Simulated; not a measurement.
Consider the following.

Sc$_{2}$Si$_{2}$O$_{7}$:
```yaml
crystal:
  lattice:
    - [3.23958, 4.24446, 0.00000]
    - [-3.23958, 4.24446, 0.00000]
    - [-1.02930, 0.00000, 4.58112]
  atoms:
    - { symbol: Sc, position: [0.69045, 0.69045, 0.00000] }
    - { symbol: Sc, position: [0.30955, 0.30955, 0.00000] }
    - { symbol: Si, position: [0.22611, 0.77389, 0.40729] }
    - { symbol: Si, position: [0.77389, 0.22611, 0.59271] }
    - { symbol: O, position: [0.60475, 0.07761, 0.78812] }
    - { symbol: O, position: [0.39525, 0.92239, 0.21188] }
    - { symbol: O, position: [0.07761, 0.60475, 0.21188] }
    - { symbol: O, position: [0.92239, 0.39525, 0.78812] }
    - { symbol: O, position: [0.00000, 0.00000, 0.50000] }
    - { symbol: O, position: [0.60308, 0.39692, 0.27858] }
    - { symbol: O, position: [0.39692, 0.60308, 0.72142] }
```

This is the PBEsol-relaxed structure. Cartesian axes are those of the cell as given.

**Question.** All from DFT-PBEsol with PAW potentials, unless another level is named. Give the Born charges (a third of the trace).

**Answer.** Sc +3.72, Si +3.68, O -2.19 to -2.00 e.

**Question.** And the electronic dielectric constant ε∞ (DFPT)?

**Answer.** 3.73 (xx), 3.63 (yy), 3.43 (zz).

Space group C2/m. The first step of the workflow began from a Materials Project structure, measured or hypothetical; the Crystallography Open Database files this formula in space group No. 12, but the cells were not matched. Whether it is the stable phase at ambient conditions was not checked. The cell was relaxed with PBEsol under the symmetry of its start; its stability against distortions is not shown here. The run is not spin-polarised.

Potentials: the later of the program's two PAW sets.
